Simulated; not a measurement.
A: ZrB₂ (AlB2 type, space group P6/mmm), a = 3.168 Å, b = 3.168 Å, c = 3.550 Å, α = 90.00°, β = 90.00°, γ = 120.00°
B: SiC (wurtzite), a = b = 3.075 Å, c = 5.048 Å, α = β = 90.00°, γ = 120.00°
C: hypothetical PbS (space group P6_3/mmc), a = b = 5.001 Å, c = 5.982 Å, α = β = 90.00°, γ = 120.00°

Scan: energy over volume and axial ratio (atoms clamped). All come from one method, each on a k mesh of its own. All were relaxed with their symmetry unable to fall. PbS was placed on the wurtzite prototype; in this space group it isn't among the measured cells at hand, so it is a hypothetical phase, unless it forms under other conditions; the measured ambient cells at hand have space group No. 225. Spin-orbit coupling is left out. The relaxation of PbS began in P6_3mc and ended in this group. ZrB2 is run without spin polarisation.

### Question
Rank these by modulus against c/a change at fixed volume, (3/4V)·∂²E/∂(ln c/a)² (fitted) (lowest first), as r2SCAN (plane waves to 500 eV, PAW, scalar-relativistic) gives it.

### Answer
C (47 GPa), A (174 GPa), B (291 GPa)

(Under strain, the slope of the energy per volume gives the stress and its curvature an elastic modulus.)
